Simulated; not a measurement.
**Property card for SiCO4**

SiCO4:
```cif
data_CO4Si
_chemical_formula_sum 'Si1 C1 O4'
_space_group_name_H-M_alt 'P 1'
_space_group_IT_number 1
_cell_length_a 4.54901
_cell_length_b 4.54901
_cell_length_c 4.54901
_cell_angle_alpha 121.742
_cell_angle_beta 121.742
_cell_angle_gamma 87.008
loop_
_space_group_symop_operation_xyz
  'x, y, z'
loop_
_atom_site_label
_atom_site_type_symbol
_atom_site_fract_x
_atom_site_fract_y
_atom_site_fract_z
_atom_site_occupancy
Si1 Si 0.00000 0.00000 0.00000 1
C1 C 0.75000 0.25000 0.50000 1
O1 O 0.41277 0.27263 0.42198 1
O2 O 0.85065 0.99080 0.57802 1
O3 O 0.72737 0.14935 0.14015 1
O4 O 0.00920 0.58723 0.85985 1
```

Space group I-4 (No. 82); conventional cell a = b = 4.4287 Å, c = 6.5991 Å, α = β = γ = 90.00°.

Method: PBE (plane waves, PAW). Geometry: relaxed at this level of theory. Other levels are named where they apply.

### Cell and energy

```yaml
volume_per_atom: 10.79 Å³
density: 2.67 g/cm³
Formation energy from the elements (no fitted shifts): -1.78 eV/atom
```

### Electronic structure

```yaml
band_gap: 6.89 eV (indirect)
valence_band_maximum: at M
conduction_band_minimum: at Γ
smallest_direct_gap_on_the_standard_path: 7.18 eV
electron_effective_mass: 0.56 mₑ (isotropic)
```

### Mechanics

```yaml
Bulk modulus (Birch–Murnaghan fit): 65.2 GPa
Pressure derivative B′: 2.9
```

The start of the workflow was typed in or built on a structure type; neither database checked (COD, Materials Project) lists it. Whether it is the stable phase at ambient conditions was not checked. The cell was relaxed with PBE under the symmetry of its start; its stability against distortions is not shown here. The volume moved by 18 % from the start of the relaxation. The references are the lowest solids computed at this level, not always the standard phases (solids in place of the gases).

Potentials: the later of the program's two PAW sets.
